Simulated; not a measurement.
Band gap from PBE minus that from r²SCAN (eV), each on its own relaxed cell (plane waves, PAW; no spin–orbit coupling, no Hubbard U), by class (classes overlap):

```
class                                  phases   mean  median  mean absolute  10th percentile  90th percentile  share above zero (%)
-------------------------------------  ------  -----  ------  -------------  ---------------  ---------------  --------------------
oxides of main-group metals                12  -0.86   -0.77           0.86            -1.28            -0.50                     0
nitrides                                   17  -0.57   -0.59           0.57            -0.78            -0.32                     0
crystals with elements from indium on      23  -0.39   -0.39           0.39            -0.58            -0.11                     0
all crystals                               68  -0.56   -0.53           0.56            -1.00            -0.19                     0
```

Some cases that may be named, with their rank among the 68 from the lowest: SiO2, rutile -1.48 eV (rank 1); NiO, nearly rock salt -1.45 eV (rank 2); BN, zinc blende -0.54 eV (rank 34); SiBi2O5, Cmcm (Pearson symbol oS32) -0.53 eV (rank 35); InAs, zinc blende -0.08 eV (rank 66); LaN, Pnma (La on 4c, N on 4c) -0.04 eV (rank 68).

The phases are those computed here (of each formula those with measured values and the lowest at some level), not a balanced benchmark, and neither functional is the truth. Pairs that end in unlike spin orders or unlike minima (c/a over 6 % apart, 30 % for weakly bound crystals), magnets with 4f shells, solids of gases and phases set aside for tests are left out.

1 of the phases carry moments, in the orders computed and without U.

Spin orders computed, not proven ground states: NiO, nearly rock salt with PBE antiferromagnetic; NiO, nearly rock salt with r²SCAN antiferromagnetic. Typed or built starts, not in the databases checked: SiBi2O5, Cmcm (Pearson symbol oS32); LaN, Pnma (La on 4c, N on 4c). Not the usual ambient phase: SiO2, rutile. All cells were relaxed under the symmetry of their starts (and spin orders); stability against distortions was not tested throughout. Cells of antiferromagnets are given as chemical subcells. No Hubbard U is applied. Scalar-relativistic: spin–orbit coupling is off unless named, which matters more the heavier the elements.

Potentials: the earlier of the program's two PAW sets. The files were generated under PBE; for other functionals the program regenerates the frozen cores, and for LDA and PBEsol the local potential too.

The program is a plane-wave DFT code.
